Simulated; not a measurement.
ZrS2 (CdI2 type, P-3m1) at seven volumes, r²SCAN+D4 in a plane-wave PAW code, shape and atoms relaxed at each. One row is withheld.

| V (Å³/atom) | P (GPa) |
|---|---|
| 21.112 | 3.84 |
| 21.808 | ? |
| 22.504 | 0.90 |
| 23.200 | 0.00 |
| 23.896 | -0.56 |
| 24.592 | -0.86 |
| 25.288 | -1.09 |

Question: Fit the shown pressures and predict the withheld one.

Answer: P = (3/2)B₀(x^(7/2) − x^(5/2))[1 + (3/4)(B′ − 4)(x − 1)] with x = (V₀/V)^(2/3). Least squares on the six rows gives V₀ = 23.223 Å³/atom, B₀ = 23.3 GPa, B′ = 12.72. At V = 21.808, x = 1.0428 and P = 2.13 GPa. The run itself gave 2.14 GPa.

The r²SCAN+D4 relaxation kept the symmetry of its start. No spin polarisation was allowed.

Potentials: the later of the program's two PAW sets.
